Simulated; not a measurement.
W$_{2}$CS$_{2}$:
```xyz
5
Lattice="3.0950 0.0000 0.0000 -1.5475 2.6803 0.0000 0.0000 0.0000 38.0000" Properties=species:S:1:pos:R:3 pbc="T T F"
S      0.0000     1.7869    16.0679
W      1.5475     0.8934    17.6727
C      0.0000     0.0000    19.0388
W      0.0000     1.7869    20.2987
S      0.0000     0.0000    21.9321
```
Free-standing layer in the xy plane with vacuum along z and no interaction between images.

In-plane strain on the PBE-relaxed layer, atoms relaxed; PBE in a plane-wave PAW code. Strained cells keep their symmetry and size, so buckling under compression is not allowed; words on stability below refer to the unstrained layer. The two faces differ, so each has its own work function; the one listed is for the upper face (+z).

```csv
strain x / y (%),ΔE (meV/atom),tension xx (N/m),tension yy (N/m),thickness (Å),work function (eV)
-4 / -4,58.1,-15.29,-15.29,6.06,4.95
-2 / -2,13.8,-6.98,-6.98,5.96,4.99
-1 / 0,___,___,___,___,___
0 / 0,0.0,0.00,0.00,5.86,5.03
1 / 0,1.3,2.53,0.45,5.84,5.05
2 / 2,12.0,5.50,5.50,5.76,5.09
4 / 4,___,___,___,___,___
```

Q: Fill in the missing entries.

A: 
- 4 / 4, ΔE (meV/atom): 44.7
- 4 / 4, tension xx (N/m): 7.90
- 4 / 4, tension yy (N/m): 7.90
- 4 / 4, thickness (Å): 5.63
- 4 / 4, work function (eV): 5.15
- -1 / 0, ΔE (meV/atom): 1.4
- -1 / 0, tension xx (N/m): -2.82
- -1 / 0, tension yy (N/m): -0.46
- -1 / 0, thickness (Å): 5.89
- -1 / 0, work function (eV): 5.02

Space group P3m1 (M2XT2 MXene (mixed sites)-type). The layer was typed in or built on a layer type; whether it exists free-standing was not checked. Symmetry was held in the PBE relaxation; whether a distortion lowers the energy is not shown. No spin polarisation was allowed. Spin–orbit coupling is left out wherever it is not named.

Potentials: the later of the program's two PAW sets.
